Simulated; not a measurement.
B:
```xyz
12
Lattice="2.4493 1.4141 4.1715 -2.4493 1.4141 4.1715 0.0000 -2.8282 4.1715" Properties=species:S:1:pos:R:3 pbc="T T T"
B     -1.5787     0.9115     2.8122
B      1.5787    -0.9115     9.7022
B      0.0000    -1.8229     2.8122
B      0.0000     1.8229     9.7022
B      1.5787     0.9115     2.8122
B     -1.5787    -0.9115     9.7022
B     -1.0073     0.5816     4.4750
B      1.0073    -0.5816     8.0394
B      0.0000    -1.1631     4.4750
B      0.0000     1.1631     8.0394
B      1.0073     0.5816     4.4750
B     -1.0073    -0.5816     8.0394
```

Relaxed with r²SCAN. Special points in fractions of this cell's reciprocal vectors: Γ (0.000, 0.000, 0.000); T (0.500, 0.500, 0.500); H2 (0.757, 0.243, 0.500); H0 (0.500, -0.243, 0.243); L (0.500, 0.000, 0.000); S0 (0.372, -0.372, 0.000); S2 (0.628, 0.000, 0.372); F (0.500, 0.000, 0.500).

List the band energies nearest the valence-band maximum at these points for r²SCAN (plane waves, PAW).

In eV from the valence-band maximum; about four levels below and three above (degenerate sets whole), none deeper than 8.9 eV; points with the same levels are listed once.

```tsv
k	below	above
Γ	-1.39 -0.92 -0.92 -0.38	1.67 4.91 4.91
T	-3.08 -1.92 -1.92 0.00	2.89 3.01 3.01
H2	-2.60 -2.40 -2.03 -1.90	1.91 2.93 3.37
L	-2.73 -2.08 -1.78 -0.67	2.16 3.46 3.98
S0	-2.88 -2.59 -2.09 -1.83	2.07 2.42 3.44
F	-3.04 -2.77 -2.22 -2.08	1.64 2.93 3.06
```

Space group R-3m (α-B12). The cell was relaxed with r²SCAN under the symmetry of its start.

Potentials: the later of the program's two PAW sets.
